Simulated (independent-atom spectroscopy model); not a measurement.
Model calculation of the specular X-ray reflectivity by Parratt recursion with Névot-Croce roughness and Henke factors; no beam divergence or background; θ is the grazing angle of incidence, not 2θ. Photon energy 17479.3 eV (λ = 0.7093 Å).

Task: A film of In lies on Si (density 2.33 g/cm³, roughness 0.32 nm). What thickness, density and surface roughness give this curve?

(θ (°), log₁₀ R): (0.100, -0.03), (0.150, -0.41), (0.200, -0.80), (0.250, -1.29), (0.300, -1.93), (0.350, -2.87), (0.400, -3.20), (0.450, -2.81), (0.500, -2.76), (0.550, -2.90), (0.600, -3.23), (0.650, -3.78), (0.700, -4.32), (0.750, -3.99), (0.800, -3.77), (0.850, -3.75), (0.900, -3.91), (0.950, -4.23), (1.000, -4.69), (1.050, -4.83), (1.100, -4.58), (1.150, -4.44), (1.200, -4.47), (1.250, -4.63), (1.300, -4.92), (1.350, -5.21), (1.400, -5.20), (1.450, -5.05), (1.500, -4.99), (1.550, -5.05), (1.600, -5.21), (1.650, -5.42), (1.700, -5.57), (1.750, -5.55), (1.800, -5.48), (1.850, -5.47), (1.900, -5.54), (1.950, -5.67), (2.000, -5.81), (2.050, -5.88), (2.100, -5.88), (2.150, -5.86), (2.200, -5.88), (2.250, -5.95), (2.300, -6.05), (2.350, -6.14), (2.400, -6.19), (2.450, -6.20), (2.500, -6.22), (2.550, -6.25), (2.600, -6.32), (2.650, -6.39), (2.700, -6.45), (2.750, -6.49), (2.800, -6.52), (2.850, -6.55), (2.900, -6.59), (2.950, -6.65), (3.000, -6.70), (3.050, -6.75)

Result: The curve was made with thickness 6 nm, density 7.23 g/cm³ and roughness 0.11 nm. In a fit the fringe spacing fixes the thickness, the fringe contrast, and the critical angle where the film's is the higher one, the density, and the decay at high angle the roughness. Three successive clear minima on this grid, from 1.35° to 2.05°, give λ/(2Δsin θ) ≈ 5.8 nm without a refraction correction.
